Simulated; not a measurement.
SiO2:
```
SiO2
1.0
    0.00000     3.70063     3.70063
    3.70063     0.00000     3.70063
    3.70063     3.70063     0.00000
Si O
2 4
Direct
  0.75000   0.75000   0.75000
  0.50000   0.50000   0.50000
  0.62500   0.62500   0.12500
  0.62500   0.12500   0.62500
  0.62500   0.62500   0.62500
  0.12500   0.62500   0.62500
```

Relaxed with r²SCAN.

Which orbitals make up the states near the band edges in DFT-r²SCAN with PAW potentials?

Top 1 eV of the valence band: O 2p 97 %. Bottom 1 eV of the conduction band: Si 3s 28 %, Si 3p 20 %, O 2s 14 %, outside the projected shells 35 %. Projections are on Löwdin-orthogonalised atomic valence shells; empty p or d shells of many metals are not among them.

Tabulate the density of states.

States/eV per cell of 6 atoms, in 0.25 eV bins, energy from the valence-band maximum.

```tsv
E (eV)	total	O 2p	Si 3p	O 2s
-7.85	0.21	0.15	0.02	0.01
-7.60	0.86	0.62	0.08	0.03
-7.35	1.23	0.91	0.12	0.04
-7.10	1.50	1.12	0.17	0.05
-6.85	1.70	1.28	0.21	0.05
-6.60	1.39	1.06	0.19	0.03
-6.35	0.85	0.66	0.14	0.01
-6.10	0.66	0.51	0.14	0.00
-5.85	6.41	5.03	1.29	0.00
-5.60	9.20	7.37	1.71	0.00
-5.35	0.00	0.00	0.00	0.00
-5.10	0.00	0.00	0.00	0.00
-4.85	0.00	0.00	0.00	0.00
-4.60	0.00	0.00	0.00	0.00
-4.35	0.00	0.00	0.00	0.00
-4.10	0.00	0.00	0.00	0.00
-3.85	0.00	0.00	0.00	0.00
-3.60	0.00	0.00	0.00	0.00
-3.35	0.00	0.00	0.00	0.00
-3.10	4.40	3.64	0.52	0.15
-2.85	5.76	5.06	0.44	0.14
-2.60	7.71	7.16	0.30	0.09
-2.35	6.79	6.24	0.32	0.09
-2.10	7.65	7.07	0.35	0.08
-1.85	5.45	5.09	0.20	0.05
-1.60	2.21	2.11	0.05	0.01
-1.35	2.66	2.52	0.07	0.02
-1.10	4.11	3.94	0.09	0.02
-0.85	4.94	4.74	0.11	0.02
-0.60	4.53	4.38	0.08	0.02
-0.35	4.33	4.24	0.04	0.01
-0.10	3.47	3.44	0.01	0.00
0.15	0.00	0.00	0.00	0.00
0.40	0.00	0.00	0.00	0.00
0.65	0.00	0.00	0.00	0.00
0.90	0.00	0.00	0.00	0.00
1.15	0.00	0.00	0.00	0.00
1.40	0.00	0.00	0.00	0.00
1.65	0.00	0.00	0.00	0.00
1.90	0.00	0.00	0.00	0.00
2.15	0.00	0.00	0.00	0.00
2.40	0.00	0.00	0.00	0.00
2.65	0.00	0.00	0.00	0.00
2.90	0.00	0.00	0.00	0.00
3.15	0.00	0.00	0.00	0.00
3.40	0.00	0.00	0.00	0.00
3.65	0.00	0.00	0.00	0.00
3.90	0.00	0.00	0.00	0.00
4.15	0.00	0.00	0.00	0.00
4.40	0.00	0.00	0.00	0.00
4.65	0.00	0.00	0.00	0.00
4.90	0.00	0.00	0.00	0.00
5.15	0.00	0.00	0.00	0.00
5.40	0.00	0.00	0.00	0.00
5.65	0.00	0.00	0.00	0.00
5.90	0.00	0.00	0.00	0.00
6.15	0.07	0.00	0.00	0.01
6.40	0.20	0.00	0.03	0.03
6.65	0.29	0.01	0.06	0.04
6.90	0.37	0.01	0.09	0.05
7.15	0.45	0.02	0.13	0.06
7.40	0.54	0.02	0.17	0.07
7.65	0.63	0.03	0.21	0.08
7.90	0.73	0.04	0.26	0.09
8.15	0.87	0.05	0.32	0.11
8.40	1.09	0.07	0.42	0.12
8.65	1.27	0.09	0.53	0.13
8.90	1.45	0.10	0.62	0.13
9.15	1.63	0.10	0.63	0.13
9.40	4.23	0.21	1.57	0.23
9.65	4.48	0.16	1.87	0.42
9.90	2.32	0.11	0.91	0.35
10.15	2.52	0.13	0.91	0.36
10.40	1.41	0.08	0.52	0.19
10.65	1.65	0.11	0.68	0.20
10.90	3.98	0.29	1.95	0.50
```

Space group Fd-3m. This is a known high-temperature phase of the composition, computed here at zero pressure and temperature. The cell was relaxed with r²SCAN under the symmetry of its start. At this level the phase is dynamically unstable (imaginary phonons).

Potentials: the later of the program's two PAW sets.
